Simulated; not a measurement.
Pressure gauges and gaskets: equation-of-state parameters at work

A comparison from first-principles data. Bulk modulus and its pressure derivative give the pressure that a small compression needs; a soft, simple solid makes a sensitive pressure gauge, a stiff one a good anvil or seat.

The yardstick is Si. Hydrostatic compression by 5 % of the volume (V₀/V = 1.0526), no change of phase.

**Data**

Computed with a plane-wave PAW program. B₀, B₀′: r²SCAN, Birch–Murnaghan fit of energy against volume; volume per atom: r²SCAN, relaxed cell.

Definitions used: linear estimate = B₀ × compression; P = (B₀/B₀′)[(V₀/V)^B₀′ − 1]; modulus under load = B₀ + B₀′P; relative pressure = P/P_ref.

```
crystal                       B₀ (GPa)  B₀′  V (Å³/atom)  linear estimate (GPa)  Murnaghan pressure (GPa)  modulus there (GPa)  pressure (relative)
----------------------------  --------  ---  -----------  ---------------------  ------------------------  -------------------  -------------------
PbSe (rock salt)                  51.4  4.4        29.47                    2.6                     2.956                 64.4                 0.53
Si (diamond type), reference      96.8  4.2        20.17                    4.8                     5.537                  120                 1.00
YN (rock salt)                     169  4.2        14.67                    8.5                     9.667                  210                 1.75
Ni3Si (Cu3Au type)                 240  4.8        10.39                     12                     13.95                  307                  2.5
β-Si3N4                            254  3.8        10.40                     13                     14.38                  309                  2.6
Ta3N5 (Cmcm, oS32)                 256  4.4        12.78                     13                     14.72                  321                  2.7
```

Runs started from generated or typed cells of the structure named: PbSe; Si; YN; β-Si3N4. Whether these are the forms stable at ambient conditions was not checked: Ta3N5 (Cmcm, oS32). Run without spin polarisation: Ni3Si. Spin–orbit coupling is left out unless named.

**Worked example**

Worked for β-Si3N4:

1. linear estimate: 254 × 5/100 = 13 GPa
2. P = (254/3.8) × (1.0526^3.8 − 1) = 14.38 GPa
3. modulus there: 254 + 3.8 × 14.38 = 309 GPa
4. relative pressure: 14.38/5.537 = 2.6

Worked for Si:

- linear estimate: 96.8 × 5/100 = 4.8 GPa
- P = (96.8/4.2) × (1.0526^4.2 − 1) = 5.537 GPa
- modulus there: 96.8 + 4.2 × 5.537 = 120 GPa

**Result**

In order of relative pressure, highest first: Ta3N5 (Cmcm, oS32) (2.7 ± 0.14) ≈ β-Si3N4 (2.6 ± 0.13) ≈ Ni3Si (2.5 ± 0.13), YN (1.75 ± 0.089), Si (1.00 ± 0.051), PbSe (0.53 ± 0.027). The ± follows from allowances picked for this note (B₀ 5 %, B₀′ 0.4), carried to first order and added in quadrature, each row's own inputs moving alone; ≈ joins neighbours closer than their two ± added in quadrature.

B₀ falls with volume per atom in these rows (rank correlation −0.77 over 6 rows). The usual reason: a modulus is an energy per volume, so compact lattices are stiff.

**Caveats**

B₀′ is the least certain number of such a fit, often by half a unit. Where several phases of a formula are at hand, those over 0.1 eV/atom above the lowest were not drawn (by r²SCAN where it compared them, else by the largest value; a layered or molecular lowest phase counts only with a dispersion term); other phases could lie lower still. Values belong to the structures named, which need not be the stable ones; other polymorphs differ. The rows are a sample and no shortlist: familiar crystals first, some related and some not, whatever their agreement with measurement; tables with many equal figures were not kept. Limits of the draw: no layered crystals, B₀′ of 2 to 8; no unfamiliar magnets, and cubic perovskites only if shown or known to be stable. As a rule kept out of such tables: 4f compounds, open-shell compounds run without a Hubbard term, cells found unstable in the tests at hand, cells close to a higher symmetry, and runs set to a pressure or over 12 % in volume from the crystal's fullest run.
